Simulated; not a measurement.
**A H vacancy in rocksalt NaH, 63 atoms, charge +1**

Method: DFT, PBEsol, PAW, plane waves.

Command:

```sh
dft run in.yaml --threads 2 --pin off --max-ram 19000MiB --runs-dir r --events-out ev --progress --plain --backend cuda --devices 0, --max-vram 18GiB
```

The input less its lattice and atoms (starting moments on atoms near the defect: 2 μB in all):

```yaml
crystal:
  symmetry: { detect: false }
kpoints:
  mp_grid: { grid: [1, 1, 1], shift: [0.25, 0.25, 0.25] }
hamiltonian:
  xc: pbesol
total_charge: 1
magnetization:
  spin_polarized: true
scf:
  occupations: { method: fermi_dirac, width: 0.01 }
relax:
  f_tol: 0.03
  max_steps: 80
  escape_saddle: false
  adjacent_minimum: "off"
output:
  forces: true
  eigenvalues: true
  populations: true
  charged_corrections: { epsilon: 9 }
  write_density: true
  write_potential: true
  elf: true
  volumetric_format: npy
```

Start:

```
H Na
1.0
     9.58553    0.00000    0.00000
     0.00000    9.58553    0.00000
     0.00000    0.00000    9.58553
H Na
31 32
Cartesian
  2.4098 9.5727 9.5794
  2.4030 0.0022 4.7899
  2.3772 4.7810 9.5812
  7.2197 9.5675 9.5723
  7.1966 0.0375 4.7885
  7.1952 4.8321 0.0120
  7.1881 4.7936 4.7937
  9.5825 2.4200 0.0032
  0.0093 2.3585 4.7839
  9.5719 7.1868 9.5742
  0.0090 7.1997 4.8044
  4.7710 2.3873 0.0049
  4.7760 2.3842 4.7937
  4.8232 7.1840 0.0231
  4.8078 7.1598 4.7890
  9.5842 0.0062 2.4044
  9.5627 9.5845 7.2304
  0.0172 4.8316 2.3863
  0.0142 4.7494 7.1945
  4.8167 0.0154 2.4205
  4.7927 9.5591 7.1413
  4.8211 4.7816 2.3586
  4.8003 4.7879 7.2382
  2.3744 2.3785 2.4115
  2.3742 2.4099 7.1773
  2.4054 7.2101 2.3787
  2.3618 7.1531 7.2172
  7.1671 2.3745 2.3418
  7.1898 2.4211 7.2087
  7.1586 7.2300 2.3707
  7.2114 7.2190 7.1999
  9.5789 0.0014 0.0252
  9.5711 9.5711 4.7828
  0.0284 4.8041 0.0230
  0.0248 4.7574 4.7984
  4.7786 0.0048 9.5711
  4.8067 0.0193 4.7936
  4.8081 4.7925 0.0068
  4.8284 4.7992 4.8057
  2.4143 2.3997 0.0277
  2.3927 2.3637 4.7802
  2.4017 7.1714 9.5651
  2.4300 7.1921 4.8013
  7.1757 2.3907 9.5740
  7.1997 2.3773 4.7980
  7.2196 7.1918 9.5808
  7.2061 7.2041 4.7828
  2.3594 9.5571 2.4074
  2.3891 0.0199 7.1661
  2.4215 4.8016 2.3963
  2.3583 4.7795 7.2038
  7.2154 9.5738 2.3599
  7.1829 0.0136 7.1932
  7.1949 4.7781 2.3950
  7.1583 4.8053 7.2072
  9.5814 2.3683 2.4264
  9.5798 2.3962 7.1423
  0.0070 7.1632 2.4064
  9.5772 7.2049 7.1933
  4.7781 2.4120 2.4018
  4.8142 2.4380 7.1695
  4.7810 7.1811 2.4229
  4.8004 7.1714 7.1756
```

Steps:

```json
{"step": "start", "energy less the first (eV)": "0.000", "largest force component (eV/Å)": "0.736"}
{"step": "1", "energy less the first (eV)": "-0.633", "largest force component (eV/Å)": "0.083"}
{"step": "2", "energy less the first (eV)": "-0.664", "largest force component (eV/Å)": "0.010"}
```

A structure on the way, about -0.63 eV from the start:

```xyz
63
Lattice="9.5855 0.0000 0.0000 0.0000 9.5855 0.0000 0.0000 0.0000 9.5855" Properties=species:S:1:pos:R:3 pbc="T T T"
H     2.4054    9.5770    9.5819
H     2.3976    9.5803    4.7934
H     2.3888    4.7864    0.0042
H     7.2063    9.5797    9.5737
H     7.1991    0.0249    4.7922
H     7.1936    4.8160    0.0073
H     7.1932    4.7895    4.7916
H     0.0114    2.4199    0.0092
H     0.0487    2.4189    4.7836
H     0.0085    7.1751    9.5846
H     0.0561    7.1465    4.7975
H     4.7677    2.4012    9.5832
H     4.7355    2.4483    4.7961
H     4.7959    7.1750    0.0090
H     4.7512    7.1129    4.7928
H     0.0111    9.5843    2.4149
H     9.5845    0.0028    7.1952
H     0.0627    4.8157    2.4505
H     0.0548    4.7657    7.1346
H     4.7909    0.0103    2.4254
H     4.7804    9.5710    7.1445
H     4.7595    4.7831    2.4275
H     4.7545    4.7912    7.1686
H     2.3825    2.4380    2.4587
H     2.3852    2.4526    7.1230
H     2.4048    7.1499    2.4394
H     2.3793    7.1146    7.1515
H     7.1805    2.3979    2.3778
H     7.1817    2.4249    7.1847
H     7.1799    7.2018    2.4023
H     7.2010    7.1932    7.1751
Na    9.5816    0.0061    0.0047
Na    9.5684    9.5693    4.7913
Na    0.0035    4.7884    0.0107
Na    9.4161    4.7751    4.8017
Na    4.7900    9.5798    9.5826
Na    4.8150    0.0153    4.7849
Na    4.8135    4.8000    0.0073
Na    4.9954    4.7894    4.8010
Na    2.3968    2.3866    0.0116
Na    2.3992    2.1924    4.7852
Na    2.4040    7.1911    9.5701
Na    2.4137    7.3734    4.8056
Na    7.1913    2.3916    9.5808
Na    7.1914    2.3743    4.7885
Na    7.2018    7.1978    9.5853
Na    7.2043    7.2091    4.7859
Na    2.3839    9.5656    2.3897
Na    2.3896    0.0140    7.1918
Na    2.4133    4.7972    2.2111
Na    2.3711    4.7773    7.3867
Na    7.1907    9.5798    2.3637
Na    7.1877    0.0044    7.2025
Na    7.1930    4.7864    2.3778
Na    7.1877    4.8058    7.2170
Na    9.5627    2.3633    2.3830
Na    9.5620    2.3763    7.1994
Na    9.5710    7.1910    2.3821
Na    9.5609    7.2161    7.2130
Na    4.8084    2.3738    2.3793
Na    4.8141    2.3998    7.1990
Na    4.8169    7.2137    2.3787
Na    4.8189    7.2017    7.2111
```

End:

```
H Na
1.0
     9.58553    0.00000    0.00000
     0.00000    9.58553    0.00000
     0.00000    0.00000    9.58553
H Na
31 32
Direct
  0.25028 0.99994 0.99997
  0.25004 0.99977 0.49995
  0.24999 0.49984 0.00012
  0.75039 0.99983 0.99991
  0.75023 0.00002 0.49992
  0.75039 0.49996 0.00016
  0.75036 0.49987 0.49987
  0.00184 0.25163 0.00016
  0.00570 0.25536 0.50002
  0.00185 0.74821 0.99998
  0.00568 0.74453 0.50000
  0.49856 0.25138 0.99998
  0.49462 0.25562 0.50008
  0.49869 0.74837 0.00008
  0.49444 0.74390 0.50004
  0.00187 0.99990 0.25161
  0.00168 0.99989 0.74869
  0.00611 0.49998 0.25574
  0.00575 0.49978 0.74439
  0.49859 0.00000 0.25172
  0.49839 0.99972 0.74825
  0.49471 0.49988 0.25542
  0.49465 0.49986 0.74461
  0.25014 0.25573 0.25574
  0.25007 0.25558 0.74409
  0.25013 0.74442 0.25566
  0.25008 0.74411 0.74447
  0.75023 0.25146 0.25137
  0.75006 0.25163 0.74845
  0.75013 0.74839 0.25163
  0.75025 0.74835 0.74827
  0.99931 0.99990 0.00007
  0.99728 0.99969 0.50004
  0.99749 0.49978 0.00024
  0.97984 0.49986 0.50002
  0.50109 0.99991 0.99988
  0.50317 0.99991 0.50006
  0.50323 0.49995 0.00011
  0.52071 0.49972 0.50020
  0.25016 0.24687 0.00018
  0.25023 0.22934 0.49987
  0.25026 0.75281 0.99972
  0.25024 0.77019 0.50021
  0.75024 0.24888 0.00003
  0.75035 0.24696 0.49992
  0.75033 0.75093 0.99992
  0.75027 0.75281 0.49998
  0.25016 0.99955 0.24702
  0.25006 0.00007 0.75293
  0.25033 0.50004 0.22976
  0.25012 0.49976 0.77062
  0.75029 0.99988 0.24888
  0.75009 0.99991 0.75096
  0.75032 0.49987 0.24711
  0.75030 0.49991 0.75307
  0.00025 0.24992 0.25007
  0.00016 0.24992 0.74999
  0.00027 0.74980 0.25015
  0.00016 0.74970 0.74994
  0.50027 0.24981 0.24994
  0.50021 0.24986 0.75006
  0.50027 0.74986 0.25006
  0.50016 0.74988 0.74997
```

Self-consistency was reached.

Time: 7.2 s of wall time on one NVIDIA H100 with 2 processor threads, on a host shared with other runs; peak host memory 1.3 GiB.

Problem. How much energy did the relaxation gain, and which atom moved most?

Solution. 0.66 eV in 2 steps, from a start with small random displacements; atom 35 (Na) moved 0.22 Å, the median atom 0.04 Å (drift of the whole cell removed).

The moment started at 2 μB and ended at 0.0 μB; no other spin state is shown. The program warned that the state may not be the lowest. The one k point has no symmetry partners, which can distort the end along one axis.
